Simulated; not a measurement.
MgO (rock salt) was relaxed and computed twice (plane waves, PAW), once with PBE and once with r²SCAN.

|  | run 1 | run 2 |
|---|---|---|
| cell | a = b = c = 4.204 Å, α = β = γ = 90.00° | a = 4.254 Å, b = 4.254 Å, c = 4.254 Å, α = 90.00°, β = 90.00°, γ = 90.00° |
| gap (eV) | 5.68 | 4.46 |
| ΔH_f (eV/atom) | -2.95 | -2.67 |
| B₀ by P(V) fit (GPa) | 167 | 149 |
| K_Hill (GPa) | 167 | 149 |
| G_Hill (GPa) | 135 | 117 |
| electron conductivity mass (mₑ) | 0.36 | 0.34 |
| Θ_D (K) | 956 | 895 |

**Question.** Which run used which functional?

**Answer.** Run 1 is r²SCAN, run 2 is PBE.

All cells were relaxed under the symmetry of their starts (and spin orders); stability against distortions was not tested throughout.

Potentials: the later of the program's two PAW sets.

The program is a plane-wave DFT code.

Formation energies count from the lowest solids of the elements computed at the same level, not from gases.
